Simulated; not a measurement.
**SnSe, one structure, two calculations**

Cell: a computed structure from the Materials Project (it need not be an observed phase), ions relaxed with PBE at fixed cell.

Space group Pnma (No. 62); a = 11.6645, b = 4.1263, c = 4.7009 Å.

| site | Wyckoff | site symmetry | x | y | z |
| --- | --- | --- | --- | --- | --- |
| Sn | 4c | .m. | 0.6181 | 0.7500 | 0.3730 |
| Se | 4c | .m. | 0.1457 | 0.2500 | 0.5227 |

One atom of each set is listed.

First run. Level of theory: DFT, PBE, plane waves and PAW, scalar-relativistic, 420 eV cutoff, Γ-centred 3×8×7 k-points, Fermi–Dirac smearing 0.01 eV.

| site | V_zz (10²¹ V/m²) | η |
| --- | --- | --- |
| Sn | -9.84 | 0.35 |
| Se | -6.74 | 0.17 |

Second run. The same atoms and settings, except that the functional is r2SCAN and the cutoff is 500 eV.

Problem. Given the first result, estimate the second.

Solution. 

```tsv
site	V_zz	η	change of V_zz
Sn	-11.04	0.33	-1.20
Se	-7.36	0.14	-0.62
```

The largest change of V_zz is on Sn, from -9.84 to -11.04. In per cent, |V_zz| changes by +12 on Sn, +9 on Se (all sites that start above 0.5). Isomer shifts (Sn against SnO₂, from the density at the nucleus and a line fitted to measured compounds for each functional; the lines scatter by about 0.1 mm/s, so smaller changes between functionals mean little): Sn 3.30 → 3.33 mm/s.

Without spin–orbit coupling (the program notes it for Sn) the gradients can shift by some per cent, and by up to a factor of two, as the program warns.
For the second run: With these PAW files V_zz is typically within 2 to 3 % of all-electron values, but misses above 10 % occur on Sn.

Of two timed runs behind this (inputs of 8 atoms), the shorter took 3.6 min of wall time and the longer 5.8 min, on one thread of Arm Neoverse N1. Launch command: `dft run input.yaml --threads 1 --pin off --max-ram 3072MiB --backend cpu --events-out ev --progress --plain --runs-dir out`. The hosts were shared, so the times are rough. The program was a development build.
